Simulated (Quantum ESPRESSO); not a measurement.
Field gradients of Li₂O₂ from the PAW reconstruction of the field gradient on a scalar-relativistic PBE ground state (a modified build of Quantum ESPRESSO, JTH datasets), 22.5 Ha, k-mesh 8×8×3 through Γ:

```yaml
crystal:
  lattice:
    - [3.13366, 0.00000, 0.00000]
    - [-1.56683, 2.71383, 0.00000]
    - [0.00000, 0.00000, 7.41853]
  atoms:
    - { symbol: Li, position: [0.00000, 0.00000, 0.00000] }
    - { symbol: Li, position: [0.00000, 0.00000, 0.50000] }
    - { symbol: Li, position: [0.33333, 0.66667, 0.25000] }
    - { symbol: Li, position: [0.66667, 0.33333, 0.75000] }
    - { symbol: O, position: [0.33333, 0.66667, 0.64668] }
    - { symbol: O, position: [0.66667, 0.33333, 0.35332] }
    - { symbol: O, position: [0.66667, 0.33333, 0.14668] }
    - { symbol: O, position: [0.33333, 0.66667, 0.85332] }
```
The cell was made here from a computed Materials Project entry: strained by -2 % along the unique axis and by +1 % across it, atoms relaxed (PBE without dispersion, pw.x of Quantum ESPRESSO, symmetry kept). The parent is Li2O2 in P6₃/mmc; whether this form has been observed was not checked. Stability against distortions was not tested.

Vzz is the sum of three terms, each taken along its main axis: the smooth valence density, the ions (nucleus and frozen core) with the augmentation charges of all other spheres, and the all-electron minus smooth density in the atom's own sphere. The split hangs on the datasets.  Cores are frozen. Against all-electron runs on small test molecules, this scheme's |Vzz| missed by −2 to +6 % on O.

```
site                  smooth valence density  ions and other spheres  own sphere  Vzz (a.u.)
--------------------  ----------------------  ----------------------  ----------  ----------
O (atoms 5, 6, 7, 8)                   0.395                   0.350           ?           ?
```

Problem. Some entries are withheld; supply them.

Solution. 
- O (atoms 5, 6, 7, 8), own sphere: 2.370
- O (atoms 5, 6, 7, 8), Vzz (a.u.): 3.114
